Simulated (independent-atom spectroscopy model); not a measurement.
Calculated thin-foil intensities (RBEB ionisation, xraylib yields and rates) for an ideal detector. Only a fixed set of main lines is modelled (Kα, Kβ; from Sc Lℓ, Lη, Lα, Lβ1-4,6,15, Lγ1-3; from Gd Mα and Mβ, which are rough), and Siegbahn partners within 80 eV are merged at their weighted mean. Lines under 0.5 % are left out. Conditions: 200 keV beam, spectrum up to 10 keV.

**Question.** Every element of the compound shows at least one peak. Which elements are present, and in what ratio?

```
energy (keV)  relative intensity
       0.525               100.0
       1.254                12.5
       2.422                80.4
       2.525                41.0
       3.954                 2.3
       4.331                0.74
       4.465                60.0
       4.827                26.7
       4.897                10.5
       4.994                0.52
       5.157                 9.5
       5.531                 4.3
       5.804                 2.4
       9.419                 2.6
```

In this model the signal per atom, relative to the largest, is 0.311 for the peak at 0.525, 0.465 for the peak at 1.254, 1.00 for the peak at 2.422, 0.560 for the peak at 4.465.

**Answer.** Ba₄MgBi₃O₁₂. Assignments: 0.525 O Kα1,2, 1.254 Mg Kα1,2, 2.422 Bi Mα1,2, 2.525 Bi Mβ, 3.954 Ba Lℓ, 4.331 Ba Lη, 4.465 Ba Lα1,2, 4.827 Ba Lβ1, 4.897 Ba Lβ3,4, 4.994 Ba Lβ6, 5.157 Ba Lβ2,15, 5.531 Ba Lγ1, 5.804 Ba Lγ2,3, 9.419 Bi Lℓ. Intensity over signal per atom gives O 100.0/0.311 ≈ 320, Mg 12.5/0.465 ≈ 27, Bi 80.4/1.00 ≈ 80, Ba 60.0/0.560 ≈ 110, in the ratio 12 : 1 : 3 : 4.
